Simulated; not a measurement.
InAs (rock salt), relaxed and computed with several functionals (plane waves, PAW).

```json
[
 {"functional": "PBEsol", "a (Å)": "5.652", "B₀ by P(V) fit (GPa)": "71.7"},
 {"functional": "r²SCAN", "a (Å)": "(withheld)", "B₀ by P(V) fit (GPa)": "(withheld)"},
 {"functional": "LDA", "a (Å)": "5.600", "B₀ by P(V) fit (GPa)": "76.8"}
]
```

### Question
Fill in the missing entries.

### Answer

- r²SCAN, a (Å): 5.681
- r²SCAN, B₀ by P(V) fit (GPa): 71.3

Not the usual ambient phase: InAs, rock salt. All cells were relaxed under the symmetry of their starts (and spin orders); stability against distortions was not tested throughout. Scalar-relativistic: spin–orbit coupling is off unless named, which matters more the heavier the elements.

Potentials: the later of the program's two PAW sets.

The program is a plane-wave DFT code.
